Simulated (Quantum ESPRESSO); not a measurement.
# Quadrupole interaction in SrHfN2

```
HfSrN2
1.0
    4.02121     0.00000     0.00000
    0.00000     4.02121     0.00000
    0.00000     0.00000     8.22139
Sr Hf N
2 2 4
Direct
  0.00000   0.50000   0.14301
  0.50000   0.00000   0.85699
  0.00000   0.50000   0.59238
  0.50000   0.00000   0.40762
  0.00000   0.00000   0.50000
  0.50000   0.50000   0.50000
  0.00000   0.50000   0.83428
  0.50000   0.00000   0.16572
```
Geometry: a computed entry of the Materials Project; it was not checked against measured cells. It is SrHfN2 in P4/nmm; whether this form has been observed was not checked. Stability against distortions was not tested. Forces on the atoms reach 0.25 eV/Å at this level. The run has no spin polarisation.

Principal values are ordered |Vxx| ≤ |Vyy| ≤ |Vzz|, η = (Vxx − Vyy)/Vzz, and C_Q = eQVzz/h is given by its size. Cores are frozen. Against all-electron runs on small test molecules, this scheme's |Vzz| missed by under 1 % on N. Sr, Hf had no test against all-electron runs. Spin–orbit coupling is left out, a limit on Hf. Static lattice: thermal averaging is not included.

Quadrupole moments taken as inputs (sizes, barn, from the tables of PySCF and pymatgen): ⁸⁷Sr 0.305, ¹⁷⁷Hf 3.37, ¹⁴N 0.0204.

What do the calculations give at each independent site (field gradients by a PBE PAW density (pw.x of a modified build of Quantum ESPRESSO, JTH datasets) with the all-electron reconstruction of Petrilli and co-workers, 25 Ha, k-mesh 6×6×3 through Γ)?


```tsv
site	site symmetry	Vzz (a.u.)	η_Q	∣C_Q∣ (MHz)
Sr (atoms 1, 2)	4mm	0.302	0.00	21.7 (⁸⁷Sr)
Hf (atoms 3, 4)	4mm	0.595	0.00	471 (¹⁷⁷Hf)
N1 (atoms 5, 6)	-4m2	0.173	0.00	0.83 (¹⁴N)
N2 (atoms 7, 8)	4mm	-0.332	0.00	1.59 (¹⁴N)
```
